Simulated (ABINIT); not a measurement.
ABINIT input for H$_{2}$O, PBE with JTH PAW datasets:

```
pp_dirpath "./pseudo"
pseudos "H.GGA_PBE-JTH.xml, O.GGA_PBE-JTH.xml"

acell 3*1.0 angstrom
rprim
    3.348090000000     0.000000000000     0.000000000000
    0.000000000000     3.348090000000     0.000000000000
    0.000000000000     0.000000000000     3.239950000000
ntypat 2
znucl 1 8
natom 6
typat 1 1 1 1 2 2
xred
    0.334670000000     0.334670000000     0.325590000000
    0.165330000000     0.834670000000     0.825590000000
    0.665330000000     0.665330000000     0.325590000000
    0.834670000000     0.165330000000     0.825590000000
    0.000000000000     0.000000000000     0.008820000000
    0.500000000000     0.500000000000     0.508820000000
tolsym 1e-5
chksymtnons 0
chkprim 0

ecut 30
pawecutdg 60
pawovlp 20
ngkpt 7 7 7
nshiftk 1
shiftk 0 0 0
nband 11
occopt 7
tsmear 0.001
diemac 8
tolvrs 1e-10
nstep 90

nucefg 2
quadmom 0.00286 0.0256
nucfc 1
prtwf 0
prtden 0
prteig 0
prtebands 0
prtgsr 0
```

The cell comes from the Materials Project (a computed structure). It is H2O in P4₂nm; whether this form has been observed was not checked. Stability against distortions was not tested. Forces on the atoms reach 0.46 eV/Å at this level.

Each row changes or adds one setting. The quadmom values are sizes without sign and don't touch the SCF cycle. The limit is 90 steps.  

```csv
setting typed,SCF steps,k-points,converged
as in the input,11,40,yes
diemac = 4,11,40,yes
diemix = 0.4,15,40,yes
diemix = 1.0,11,40,yes
iscf = 12,18,40,yes
iscf = 13,14,40,yes
iscf = 7,12,40,yes
kptopt = 2,11,172,yes
kptopt = 3,11,343,yes
nline = 2,11,40,yes
npulayit = 12,11,40,yes
```

Fewest SCF steps among converged rows: 11 (as in the input, diemac = 4, diemix = 1.0, kptopt = 2, kptopt = 3, nline = 2, npulayit = 12); most steps: 18 (iscf = 12). Steps of different solvers differ in work.
